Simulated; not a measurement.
C in space group P4_12_12 (No. 92; C on 4a, C on 8b) at seven volumes, DFT-r²SCAN with PAW potentials, shape and atoms relaxed at each. One row is withheld.

```csv
V (Å³/atom),P (GPa),gap on the k-mesh (eV)
5.104,?,?
5.273,28.50,5.47
5.441,13.22,5.43
5.609,-0.01,5.38
5.777,-11.45,5.25
5.946,-21.33,5.12
6.114,-29.86,5.00
```

Problem. Fit the shown pressures and predict the withheld one.

Solution. Third-order Birch–Murnaghan: P = (3/2)B₀(x^(7/2) − x^(5/2))[1 + (3/4)(B′ − 4)(x − 1)] with x = (V₀/V)^(2/3). Least squares on the six rows gives V₀ = 5.609 Å³/atom, B₀ = 409.5 GPa, B′ = 3.89. At V = 5.104, x = 1.0649 and P = 46.42 GPa. The run itself gave 46.16 GPa.

Problem. Do the same for the gap.

Solution. A parabola in y = ln(V/V₀) gives E_g = 5.36 + (-2.9)y + (-16)y² eV; at y = -0.0943 that is 5.48 eV. The run gave 5.51 eV.

The start of the workflow was typed in or built on a structure type; neither database checked (COD, Materials Project) lists it. It is not the phase usual at ambient conditions (space group No. 194, 227). Symmetry was held in the r²SCAN relaxation; its stability against distortions is not shown here. The volume moved by 26 % from the start of the relaxation.

Potentials: the later of the program's two PAW sets.
